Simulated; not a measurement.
Ge:
```
CELL_PARAMETERS angstrom
      5.33773     0.00000     0.00000
      0.00000     5.33773     0.00000
      0.00000     0.00000     5.33773
ATOMIC_POSITIONS crystal
  Ge 0.25000 0.00000 0.50000
  Ge 0.75000 0.00000 0.50000
  Ge 0.00000 0.50000 0.25000
  Ge 0.00000 0.50000 0.75000
  Ge 0.50000 0.25000 0.00000
  Ge 0.50000 0.75000 0.00000
  Ge 0.00000 0.00000 0.00000
  Ge 0.50000 0.50000 0.50000
```

Relaxed with PBE+D3(BJ). Special points in fractions of this cell's reciprocal vectors: Γ (0.000, 0.000, 0.000); X (0.000, 0.500, 0.000); M (0.500, 0.500, 0.000).

Task: List the band energies nearest the Fermi level at these points for DFT-PBE+D3(BJ) with spin–orbit coupling with PAW potentials.

Result: In eV from the Fermi level; about four levels below and three above (degenerate sets whole), none deeper than 8.9 eV; points with the same levels are listed once.

```
k                                below                above
-  -----------------------------------  -------------------
Γ  -0.50 -0.50 -0.50 -0.50 -0.03 -0.03  2.90 2.90 2.90 2.90
X              -0.77 -0.77 -0.77 -0.77  0.06 0.06 0.06 0.06
M              -0.45 -0.45 -0.39 -0.39  0.25 0.25 0.35 0.35
```

Space group Pm-3n (A15 (β-W type)). The cell is a constructed one: a structure type filled with these elements; neither database checked (COD, Materials Project) lists it. It is not the phase usual at ambient conditions (space group No. 227). The PBE+D3(BJ) relaxation kept the symmetry of its start; its stability against distortions is not shown here.

Potentials: the earlier of the program's two PAW sets.
